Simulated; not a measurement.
Relaxed candidate structures of YCl:

**A**
```cif
data_Cl4Y4
_chemical_formula_sum 'Cl4 Y4'
_space_group_name_H-M_alt 'P 1'
_space_group_IT_number 1
_cell_length_a 6.58230
_cell_length_b 3.82654
_cell_length_c 7.65277
_cell_angle_alpha 90.000
_cell_angle_beta 90.000
_cell_angle_gamma 90.000
loop_
_space_group_symop_operation_xyz
  'x, y, z'
loop_
_atom_site_label
_atom_site_type_symbol
_atom_site_fract_x
_atom_site_fract_y
_atom_site_fract_z
_atom_site_occupancy
Cl1 Cl 0.46842 0.25000 0.66533 1
Cl2 Cl 0.96842 0.25000 0.83467 1
Cl3 Cl 0.53158 0.75000 0.33467 1
Cl4 Cl 0.03158 0.75000 0.16533 1
Y1 Y 0.69763 0.25000 0.11648 1
Y2 Y 0.19763 0.25000 0.38352 1
Y3 Y 0.30237 0.75000 0.88352 1
Y4 Y 0.80237 0.75000 0.61648 1
```
Spin order: non-magnetic.

**B**
```xyz
8
Lattice="5.9658 0.0000 0.0000 0.0000 5.9658 0.0000 0.0000 0.0000 5.9658" Properties=species:S:1:pos:R:3 pbc="T T T"
Y      1.9601     1.9601     1.9601
Y      4.9430     1.0228     4.0057
Y      4.0057     4.9430     1.0228
Y      1.0228     4.0057     4.9430
Cl     3.5081     3.5081     3.5081
Cl     0.5252     5.4406     2.4577
Cl     2.4577     0.5252     5.4406
Cl     5.4406     2.4577     0.5252
```
Spin order: non-magnetic.

**C**
```xyz
2
Lattice="3.4863 0.0000 0.0000 0.0000 3.4863 0.0000 0.0000 0.0000 3.4863" Properties=species:S:1:pos:R:3 pbc="T T T"
Y      0.0000     0.0000     0.0000
Cl     1.7431     1.7431     1.7431
```
Spin order: non-magnetic.

Problem. Put the candidates in order of energy per atom, lowest first, for PBE (plane waves to 420 eV, PAW, scalar-relativistic).

Solution. A (reference), B (+0.20 eV/atom), C (+0.43 eV/atom)

Problem. Which candidates are metallic at this level, and what gaps do the others have?

Solution. No gap: A, C. B: 0.31 eV (no spin-orbit coupling).

The lowest structure calculated, P-1 (nearly C2/m), aP4, ferromagnetic, is not among these; it lies 0.17 eV/atom below the lowest of them. Probably no minimum, since a slightly shaken restart fell lower: Pm-3m, cP2, CsCl type, non-magnetic (by 0.28 eV/atom, to Amm2). 1 run with a doubtful electronic state, a coarser numerical grid, an end not at rest or a source that can't be used is left out. 2 generated cells of layers, chains or molecules, poorly bound without dispersion, are left out. Each run could gain symmetry but not lose that of its start, so entries can be saddle points. All of these are generated cells (placed on structure types, drawn at random, substituted or restacked) that were not matched to a known phase here. Each structure is listed in the lowest spin state found for it. The real structure of this composition may not be among these. Static energies at zero pressure. A, B and C have no spin polarisation. No Hubbard U is applied.
